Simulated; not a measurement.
CsCl-type PaCu

Computed with an electronic-structure code (plane waves, PAW, 420 eV cutoff): PBE+U (U_eff = 7 eV on Pa 5f), scalar-relativistic, collinear spin, Γ-centred 8×8×8 mesh, 0.05 eV Gaussian smearing. The datasets are the program's generated set soft_2.

```
CELL_PARAMETERS angstrom
3.54495 0.00000 0.00000
0.00000 3.54495 0.00000
0.00000 0.00000 3.54495
ATOMIC_POSITIONS crystal
Pa 0.00000 0.00000 0.00000
Cu 0.50000 0.50000 0.50000
```

This is a trial structure made by placing the elements on a prototype's sites, so it needn't be the stable form.

Magnetic state: ferromagnetic, site spin moments Pa 0.98 μB.

The pressure at this geometry is 4.2 GPa.

Task: Which orbitals carry the states at the Fermi level, and how many states are there?

Result: Within 0.1 eV of it: Pa 6d 80 %, Cu 3d 11 % (shares among the projected shells; no valence p shell of Pa is among them; no valence p shell of Cu is among them). The density of states at the Fermi level is about 1.7 states/eV per cell, averaged over 0.3 eV.

Density of states (tetrahedra, averaged over 0.3 eV; states/eV per cell of 2 atoms; energy in eV from the Fermi level; projections on Löwdin-orthogonalised atomic orbitals, summed over sites):

```
    E  total  Cu 3d up  Cu 3d down  Pa 5f up  Pa 6d up  Pa 6d down
-5.80    0.1       0.0         0.0       0.0       0.0         0.0
-5.50    0.2       0.0         0.0       0.0       0.0         0.0
-5.20    0.3       0.0         0.0       0.0       0.0         0.0
-4.90    0.4       0.0         0.0       0.0       0.1         0.0
-4.60    1.4       0.1         0.1       0.3       0.3         0.2
-4.30    2.5       0.2         0.2       0.9       0.4         0.3
-4.00    3.4       0.4         0.3       1.4       0.3         0.5
-3.70    3.0       0.9         0.7       0.3       0.4         0.3
-3.40    7.1       3.0         2.9       0.1       0.5         0.4
-3.10   12.9       5.6         6.1       0.1       0.4         0.4
-2.80    8.2       3.7         3.8       0.1       0.1         0.1
-2.50    3.5       1.2         1.2       0.1       0.3         0.3
-2.20    0.3       0.1         0.0       0.0       0.1         0.0
-1.90    0.4       0.1         0.1       0.0       0.1         0.1
-1.60    0.8       0.1         0.1       0.0       0.2         0.2
-1.30    1.5       0.2         0.1       0.0       0.5         0.4
-1.00    2.0       0.2         0.2       0.0       0.6         0.5
-0.70    1.9       0.2         0.1       0.0       0.8         0.5
-0.40    2.0       0.2         0.1       0.0       0.8         0.6
-0.10    1.9       0.1         0.1       0.0       0.6         0.9
 0.20    1.3       0.0         0.1       0.0       0.5         0.6
 0.50    0.9       0.0         0.0       0.0       0.3         0.4
 0.80    1.1       0.0         0.0       0.1       0.5         0.3
 1.10    2.3       0.0         0.0       0.1       0.8         0.7
 1.40    2.2       0.0         0.0       0.2       0.6         0.8
 1.70    1.9       0.0         0.0       0.2       0.6         0.6
 2.00    1.9       0.0         0.0       0.2       0.5         0.6
 2.30    1.8       0.0         0.0       0.4       0.4         0.5
 2.60    2.2       0.0         0.0       0.8       0.3         0.4
 2.90    4.0       0.0         0.0       2.3       0.3         0.3
 3.20    6.0       0.0         0.0       3.1       0.4         0.3
 3.50   11.0       0.1         0.0       5.9       0.4         0.4
```

Open d and f shells can converge to several self-consistent states; this is the one that the run reached. No spin–orbit coupling, a notable omission for heavy elements. The order of the orbitals lowers the symmetry, along an axis that is one of several equivalent ones. Site moments are of spin, integrated over atomic spheres. Outside insulating oxides and halides a U of this size tends to overlocalise the f electrons and swell the cell by several per cent or more; the magnetism that it makes in a metal isn't a prediction either. The moments were started parallel, and the real magnetic order may be another.

Time and hardware: of two timed runs behind this (inputs of 2 atoms), the shorter needed 17 s of wall time and the longer 36 s, on 2 threads (processor not recorded). Among them: PBE+U single point, 17 s. The program was a development build.
